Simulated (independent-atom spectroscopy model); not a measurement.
X-ray reflectivity of Be / InP

Calculated: specular X-ray reflectivity by Parratt recursion with Névot-Croce roughness and Henke factors; no beam divergence or background; θ is the grazing angle of incidence, not 2θ. Photon energy 17479.3 eV; layers from the top.

| layer | density (g/cm³) | thickness (nm) | roughness of its top (nm) |
| --- | --- | --- | --- |
| Be | 1.77 | 49.4 | 0.74 |
| InP | 4.81 | substrate | 0.97 |

(θ (°), log₁₀ R): (0.060, 0.00), (0.070, 0.00), (0.080, 0.00), (0.090, -0.02), (0.100, -0.01), (0.110, -0.04), (0.120, -0.03), (0.130, -0.08), (0.140, -0.53), (0.150, -0.80), (0.160, -1.33), (0.170, -1.80), (0.180, -1.48), (0.190, -1.64), (0.200, -2.38), (0.210, -2.27), (0.220, -1.97), (0.230, -2.23), (0.240, -3.13), (0.250, -2.62), (0.260, -2.38), (0.270, -2.70), (0.280, -3.70), (0.290, -2.94), (0.300, -2.74), (0.310, -3.10), (0.320, -4.18), (0.330, -3.25), (0.340, -3.06), (0.350, -3.43), (0.360, -4.64), (0.370, -3.56), (0.380, -3.36), (0.390, -3.73), (0.400, -5.11), (0.410, -3.87), (0.420, -3.65), (0.430, -4.01), (0.440, -5.61), (0.450, -4.17)

The reflectivity stays below one half from 0.14° on. Away from its ends the grid shows 8 minima deeper than 0.02 in log₁₀ R, and log₁₀ R is -4.2 at 0.45°.
